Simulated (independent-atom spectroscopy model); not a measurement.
Simulated without chemical shifts from Dirac-Slater cross sections, dipole angular factors and TPP-2M paths; analyser transmission is flat. The TPP-2M gap parameter is set to 0, which shortens the paths if the solid is an insulator. At this photon energy non-dipole terms are ignored and TPP-2M is extrapolated. Listed are full shells bound by more than 14 eV, with kinetic energy above 150 eV and area above 1 % of the strongest (a doublet is listed only if both partners pass the cuts on binding and kinetic energy, and then whole if its stronger partner passes 1 %); Auger lines and the 2s levels of N, O and F are left out, and shallow levels are bands in real solids. Conditions: photon energy 5414.7 eV, 60° between source and analyser; density 7.945 g/cm³.

Task: Which composition gives this spectrum?

```
binding energy (eV)  relative intensity
               16.8                 3.8
               19.3                 2.2
               34.3                 2.8
               48.0                 3.8
               60.8                 3.1
               63.0                 2.2
               63.8                 2.5
               95.2                 2.1
              102.5                11.3
              105.3                 8.2
              196.0                24.3
              205.8                13.5
              274.7                14.3
              296.3                20.2
              311.9                15.1
              495.8                22.0
              577.8                11.6
              691.1                 9.5
              836.0                56.1
              853.0                40.5
             1128.0               100.0
             1209.0                54.3
             1362.0                49.0
             2040.0                80.3
             2116.0                58.4
             2551.0                60.5
             2909.0                27.4
             3174.0                17.9
```

In this model the signal per atom, relative to the largest, is 0.415 for the peak at 1128.0, 1.00 for the peak at 2040.0.

A. LaIr₅
B. La₃Ir
C. La₂Ir₇
D. La₃Ir₂

Result: B. Assignments: 16.8 La 5p3/2, 19.3 La 5p1/2, 34.3 La 5s, 48.0 Ir 5p3/2, 60.8 Ir 4f7/2, 63.0 Ir 5p1/2, 63.8 Ir 4f5/2, 95.2 Ir 5s, 102.5 La 4d5/2, 105.3 La 4d3/2, 196.0 La 4p3/2, 205.8 La 4p1/2, 274.7 La 4s, 296.3 Ir 4d5/2, 311.9 Ir 4d3/2, 495.8 Ir 4p3/2, 577.8 Ir 4p1/2, 691.1 Ir 4s, 836.0 La 3d5/2, 853.0 La 3d3/2, 1128.0 La 3p3/2, 1209.0 La 3p1/2, 1362.0 La 3s, 2040.0 Ir 3d5/2, 2116.0 Ir 3d3/2, 2551.0 Ir 3p3/2, 2909.0 Ir 3p1/2, 3174.0 Ir 3s. Intensity over signal per atom gives La 100.0/0.415 ≈ 240, Ir 80.3/1.00 ≈ 80, in the ratio 3 : 1.
